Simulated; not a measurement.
TiPbO3:
```xyz
5
Lattice="3.8547 0.0000 0.0000 0.0000 3.8547 0.0000 0.0000 0.0000 4.0534" Properties=species:S:1:pos:R:3 pbc="T T T"
Ti     1.9273     1.9273     1.8470
Pb     0.0000     0.0000     4.0110
O      1.9273     1.9273     3.6245
O      1.9273     0.0000     1.5536
O      0.0000     1.9273     1.5536
```

x, y and z are the axes in which the lattice vectors are written.

Q: Give the proper piezoelectric stress tensor with relaxed ions from the unnamed program at the LDA level (PAW).

A: In C/m², rows x, y, z, Voigt columns; mesh uncertainty up to 0.04.
```
0.00  0.00  0.00  0.00  6.47  0.00
0.00  0.00  0.00  6.47  0.00  0.00
1.87  1.87  5.16  0.00  0.00  0.00
```

The elastic tensor of the same run (GPa):

```
 286   117  90.3   0.0   0.0   0.0
 117   286  90.3   0.0   0.0   0.0
90.3  90.3  92.4   0.0   0.0   0.0
 0.0   0.0   0.0  62.0   0.0   0.0
 0.0   0.0   0.0   0.0  62.0   0.0
 0.0   0.0   0.0   0.0   0.0   105
```

Q: Convert to strain constants d = e·S.

A: In pC/N:
```
  0.0    0.0    0.0    0.0  104.4    0.0
  0.0    0.0    0.0  104.4    0.0    0.0
-14.0  -14.0   83.1    0.0    0.0    0.0
```

Space group P4mm. The cell was relaxed with LDA under the symmetry of its start; phonons on a q-mesh show no instability. The run is not spin-polarised. Spin–orbit coupling is left out wherever it is not named.

Potentials: the later of the program's two PAW sets.
